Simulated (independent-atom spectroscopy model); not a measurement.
Model calculation of the angle-resolved photoelectron peak ratio of a uniform film on a substrate, with effective attenuation lengths from TPP-2M inelastic mean free paths (nominal band gaps) corrected for elastic scattering by the single-scattering albedo, Dirac-Hartree-Slater cross sections, magic-angle geometry in the dipole approximation. Angles are from the surface normal. Film Ga₂O₃ (5.81 g/cm³) on MgO (3.58 g/cm³), photon energy 9251.7 eV, peaks Ga 2s (film) and Mg 1s (substrate).

Attenuation lengths: 9.70 nm for the film peak in the film, 9.69 nm for the substrate peak in the film and 12.8 nm in the substrate.

Problem. The model is R = R∞·[1 − exp(−d/(L_f cos θ))]/exp(−d/(L_s cos θ)), with L_f and L_s the lengths of the film and substrate peaks in the film, and R∞ = 1.180 the ratio of the two bulk signals. How thick is the film?

```
emission angle (°)  film/substrate ratio
                 0                  2.89
                10                  2.97
                20                  3.22
                30                  3.75
                40                  4.76
                45                  5.61
                50                  6.91
                55                  9.03
```

Solution. d = 12 nm. At normal emission 1 − exp(−d/L_f) = 0.710 and exp(−d/L_s) = 0.290, which gives R ≈ 2.89.
